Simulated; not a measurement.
## Stress against strain in AgPt₃

```
CELL_PARAMETERS angstrom
3.90000 0.00000 0.00000
0.00000 3.90000 0.00000
0.00000 0.00000 3.90000
ATOMIC_POSITIONS crystal
Ag 0.00000 0.00000 0.00000
Pt 0.00000 0.50000 0.50000
Pt 0.50000 0.00000 0.50000
Pt 0.50000 0.50000 0.00000
```

Atom numbers follow the list: Ag1, Pt2, Pt3, Pt4.

The cell is COD entry 1509516, as deposited and not checked against the literature; nothing was relaxed. It is an old determination, and later ones may differ.

Spin polarisation is left out, and whether a magnetic state lies lower isn't shown here.

No spin–orbit coupling, which matters for the heavy atoms here.

The calculation used DFT, LDA, all-electron LAPW, scalar-relativistic.

Sampling and basis: a Γ-centred 9×9×9 k mesh, Fermi–Dirac smearing of 0.08 eV, basis error target 0.5 meV/atom, no spin polarisation.

The strain is applied along the Cartesian axes of the cell as listed (the other components stay zero). Fractional coordinates are held (clamped ions).

σ is the change of stress from the unstrained cell, whose pressure is 2.31 GPa (positive in compression); in σ tension is positive, so slopes are stress–strain coefficients at that pressure. In a metal the k mesh adds noise.

Only quantities that a quadratic follows smoothly over the whole series are listed; rougher ones are left out.

```
    εzz  σzz (GPa)  σxx (GPa)
-0.0200      -7.42      -5.10
-0.0100      -3.60      -2.45
 0.0000       0.00       0.00
 0.0200       6.54       4.36
```

Fit the series and read off the stiffness at zero strain.

Least-squares fits y = p0 + p1 x + p2 x² to the rows give σzz (GPa): p1 = 349, p2 = -1100; σxx (GPa): p1 = 236, p2 = -930. So C11 = 349 GPa and C12 = 236 GPa, which gives B = (C11 + 2 C12)/3 = 274 GPa.

One run, at εzz = 0.0100, is withheld. Predict its row.

The fits give 3.38, 2.27; the run gave 3.38, 2.27.

Timing: 5 timed runs behind this (inputs of 4 atoms) needed 3.8 to 4.3 min of wall time each (median 3.9 min), on one thread of AMD EPYC 7R43 (Zen 3) or Arm Neoverse V2. Launch command: `dft run input.yaml --threads 1 --pin off --max-ram 4096MiB --backend cpu --events-out ev --progress --plain --runs-dir out`. The hosts were shared, so the times are rough. The program was a development build.
